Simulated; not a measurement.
A relaxed cell of GaFe4 is given with its symmetry left out. The cell was found from a structure generator's guess, not taken from experiment.

These are results of an electronic-structure code, DFT PBE, scalar-relativistic, plane waves, PAW, not measurements. Cutoff 420 eV, Γ-centred mesh, Gaussian smearing, collinear spin.

```yaml
crystal:
  lattice:
    - [4.87771, 0.00000, 0.00000]
    - [-2.43885, 4.22422, 0.00000]
    - [0.00000, 0.00000, 4.58485]
  atoms:
    - { symbol: Ga, position: [0.00000, 0.00000, 0.00000] }
    - { symbol: Fe, position: [0.00000, 0.00000, 0.50000] }
    - { symbol: Fe, position: [0.50000, 0.00000, 0.00000] }
    - { symbol: Fe, position: [0.00000, 0.50000, 0.00000] }
    - { symbol: Fe, position: [0.50000, 0.50000, 0.00000] }
```

Formation energies are uncorrected and refer to the elements' standard structures at the same level.

Question: What space group does it have?

Answer: P6/mmm (No. 191). Conventional cell: a = 4.878 Å, c = 4.585 Å. Ga is surrounded by 2 Fe at 2.29 Å and 6 Fe at 2.44 Å; Fe on a site of symmetry 6/mmm has 2 Ga at 2.29 Å; Fe on a site of symmetry mmm is surrounded by 2 Ga at 2.44 Å and 4 Fe at 2.44 Å.

Question: How far does it lie from the elements in energy?

Answer: +1.07 eV/atom. It can't be a ground state, since the elements alone are lower.

Question: Is it a metal?

Answer: Yes, bands cross the Fermi level on the 12×12×8 mesh.

Question: Which magnetic moments does it keep?

Answer: 2.17 μB per atom net, the space between the atoms included; by site: Fe 3.0, 2.6 (×3) μB.

The last run used collinear spin, a 12×12×8 mesh (in the run's order of axes) for its 5-atom cell and Gaussian smearing of 0.10 eV. The magnetic state reached may not be the lowest. A structure relaxed within its symmetry needn't be a true minimum.

Wall time of the runs with 5 atoms in the input, where recorded: PBE single point, 15 s; PBE cell relaxation (2 runs), 1.9 to 2 min each. They ran on 4 threads of Intel Xeon at 2.7 GHz. Launch command: `dft run input.yaml --threads 4 --pin off --max-ram 8192MiB --backend cpu --events-out ev --progress --plain --runs-dir out`. The times give a sense of scale, and aren't a controlled comparison. The hosts were shared, so the times are rough. The program was a development build.
